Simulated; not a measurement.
BeSe (zinc blende, F-43m), the unnamed program at the PBEsol level (PAW): ε∞ = 6.11, cell volume 33.72 Å³. Infrared-active transverse modes:

| ω_TO (cm⁻¹) | oscillator strength S_xx (e²/amu) |
|---|---|
| 509.0 | 0.2892 |

Compute the static dielectric constant.

Each mode adds (4.921e7/V) S/ω²: 1.63. So ε0 = 7.74.

What LO frequency does the Lyddane–Sachs–Teller relation give?

ω_LO = ω_TO √(ε0/ε∞) = 573 cm⁻¹.

The PBEsol relaxation kept the symmetry of its start. Spin–orbit coupling is left out wherever it is not named.

Potentials: the earlier of the program's two PAW sets. The files were generated under PBE; for other functionals the program regenerates the frozen cores, and for LDA and PBEsol the local potential too.
